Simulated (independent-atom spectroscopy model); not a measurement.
Model calculation of the angle-resolved photoelectron peak ratio of a uniform film on a substrate, with effective attenuation lengths from TPP-2M inelastic mean free paths (nominal band gaps) corrected for elastic scattering by the single-scattering albedo, Dirac-Hartree-Slater cross sections, magic-angle geometry in the dipole approximation. Angles are from the surface normal. Film ZrO₂ (5.41 g/cm³) on SiC (3.21 g/cm³), photon energy 9251.7 eV, peaks Zr 2s (film) and Si 1s (substrate).

Attenuation lengths: 8.71 nm for the film peak in the film, 9.50 nm for the substrate peak in the film and 11.2 nm in the substrate.

Question: The model is R = R∞·[1 − exp(−d/(L_f cos θ))]/exp(−d/(L_s cos θ)), with L_f and L_s the lengths of the film and substrate peaks in the film, and R∞ = 1.066 the ratio of the two bulk signals. How thick is the film?

| emission angle (°) | film/substrate ratio |
| --- | --- |
| 0 | 0.0474 |
| 10 | 0.0481 |
| 20 | 0.0505 |
| 30 | 0.0548 |
| 40 | 0.0622 |
| 45 | 0.0675 |
| 50 | 0.0744 |
| 55 | 0.0837 |

Answer: d = 0.38 nm. At normal emission 1 − exp(−d/L_f) = 0.0427 and exp(−d/L_s) = 0.961, which gives R ≈ 0.0474.
